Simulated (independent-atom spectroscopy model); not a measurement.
Microprobe k-ratios of Tc₇B₃

Material: Tc₇B₃, density 10.332 g/cm³ (from a DFT-relaxed cell). Simulated microprobe data: single-scattering Monte Carlo (8000 tracks, Dirac elastic cross sections, Joy-Luo stopping), k-ratios against notional pure-element standards, absorption on the way out, no fluorescence or Coster-Kronig feeding. H to Be give no line. Absorption of lines under 1 keV comes from tables that are poor there, so their k-ratios are uncertain by tens of per cent; lines near an edge of the matrix are ill-defined too.

Beam 20 keV at normal incidence, take-off angle 40°.

```
 line  mass share (%)  k-ratio  k / mass fraction  escaping fraction  mean depth (nm)
Tc Lα            95.5    0.946               0.99               0.78              270
 B Kα             4.5   0.0802               1.79               0.22              310
```

Run: 0.73 s of CPU time on 1 thread of Intel(R) Xeon(R) Processor @ 2.60GHz (shared host), peak memory 0.87 GiB. The time includes the standards where they had not yet been cached.
